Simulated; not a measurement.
**PaSi (CsCl-type structure)**

Level of theory: DFT, PBEsol, scalar-relativistic, collinear spin; plane waves to 420 eV with PAW datasets, 10×10×10 k-mesh, Gaussian smearing of 0.05 eV. The datasets are the program's generated set soft_2.

```
Pa Si
1.0
     3.42476    0.00000    0.00000
     0.00000    3.42476    0.00000
     0.00000    0.00000    3.42476
Pa Si
1 1
Direct
  0.00000 0.00000 0.00000
  0.50000 0.50000 0.50000
```

The structure was built from a prototype; whether the compound forms in it isn't claimed.

Magnetic state: weakly polarised, site spin moments Pa 0.05 μB.

The cell above was scaled in volume, its shape and atoms being fixed by the lattice's symmetry. Energies are counted from the cell above.

The cell is relaxed to zero pressure at this level.

```
V (Å³/atom)  ΔE (meV/atom)  P from the stress (GPa)
     19.281          12.73                     5.24
     19.683           3.06                     2.49
     20.085           0.00                    -0.02
     20.486           2.96                    -2.30
     20.888          11.38                    -4.37
```

Question: Do the energies and the pressures agree? Compare −ΔE/ΔV between neighbouring points (1 meV/Å³ = 0.1602 GPa) with the mean of their pressures.

Answer: 
```
interval (Å³/atom)  −ΔE/ΔV (GPa)  mean P (GPa)
    19.28 to 19.68           3.9           3.9
    19.68 to 20.08           1.2           1.2
    20.08 to 20.49          -1.2          -1.2
    20.49 to 20.89          -3.4          -3.3
```
They differ by 0.03 GPa at most.

Question: What do the two routes give for V0, B0 and B0′?

Answer: A third-order Birch–Murnaghan fit of the energies: V0 = 20.08 Å³/atom, B0 = 120 GPa, B0′ = 3.8. A polynomial of P in ln V, with B = −dP/d ln V at P = 0: V0 = 20.08 Å³/atom, B0 = 120 GPa, B0′ = 3.8.

B0·V0 = 119.9 GPa × 20.08 Å³ = 15.03 eV/atom sets the scale: near the minimum ΔE ≈ ½ B0 V0 x², with x = V/V0 − 1, and a pressure of 1.2 GPa squeezes the volume by about 1 %. At the ends of the curve: x = −4.0 % predicts 11.9 meV/atom and the run gives 12.7; x = +4.0 % predicts 12.1 meV/atom and the run gives 11.4. The curve is steeper than the parabola on the compressed side and flatter on the expanded side: the bulk modulus rises with pressure.

No spin–orbit coupling, a notable omission for heavy elements. Site moments are of spin, integrated over atomic spheres. The run is a metal.

Cost: 5 of the runs behind this (inputs of 2 atoms) needed 4 to 5.7 s of wall time each (median 4.6 s), on 4 threads (processor not recorded). The program was a development build.
